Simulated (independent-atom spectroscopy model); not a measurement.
Calculated for a thin film: kinematic factor at the mean atomic weight, Rutherford cross section in the laboratory frame with L'Ecuyer screening, area = atoms × cross section. Energy loss, isotope splitting and nuclear resonances are left out, resolution is ideal, and atoms about as light as the ion give no peak. Conditions: 1.5 MeV ⁴He ions, scattering angle 170°.

Q: Which composition gives this spectrum?

| energy (keV) | relative intensity |
| --- | --- |
| 1145 | 5.4 |
| 1194 | 3.6 |
| 1362 | 100.0 |

In this model the signal per atom, relative to the largest, is 0.163 for the peak at 1145, 0.215 for the peak at 1194, 1.00 for the peak at 1362.

A. Ho₆GaCo₂
B. HoGa₅Co
C. HoGaCo
D. Ho₈Ga₃Co

A: A. Assignments: 1145 Co, 1194 Ga, 1362 Ho. Intensity over signal per atom gives Co 5.4/0.163 ≈ 33, Ga 3.6/0.215 ≈ 17, Ho 100.0/1.00 ≈ 100, in the ratio 2 : 1 : 6.
